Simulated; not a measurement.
This cell of Rb$_{2}$O (anti-fluorite) is off equilibrium:

```xyz
3
Lattice="2.3858 1.3774 3.8972 -2.3858 1.3774 3.8972 0.0000 -2.7549 3.8972" Properties=species:S:1:pos:R:3 pbc="T T T"
Rb     0.0000     0.0000     2.9229
Rb     0.0000     0.0000     8.7686
O      0.4978     0.4978     0.0000
```

Calculation: r2SCAN (plane waves to 500 eV, PAW, scalar-relativistic). k mesh 7×7×7 (Γ-centred), Fermi-Dirac smearing 0.05 eV. The energy includes the smearing's −TS. Stress and pressure are positive under compression. Rb2O was relaxed with its symmetry unable to fall. The relaxation of Rb2O began in R-3m and ended in Fm-3m.

Problem. What forces act on the atoms (eV/Å, Cartesian)?

Solution. 
| atom | Fx | Fy | Fz |
|---|---|---|---|
| Rb1 | 0.036 | 0.672 | -0.337 |
| Rb2 | 1.587 | 0.803 | 0.681 |
| O3 | -1.624 | -1.475 | -0.344 |

Problem. Give the stress tensor in GPa and the pressure.

Solution. 
```
    6.0      1.5      2.8
    1.5      4.2      0.4
    2.8      0.4      2.9
```
The pressure, a third of the trace, is 4.4 GPa.

Problem. In it atom 3 sits (0.498, 0.498, 0.000) Å away from its relaxed site. What is its energy relative to the relaxed cell?

Solution. 594 meV/cell.

(For displaced atoms, the force is minus the slope of the energy, and its curvature is a force constant, which sets phonon frequencies.)
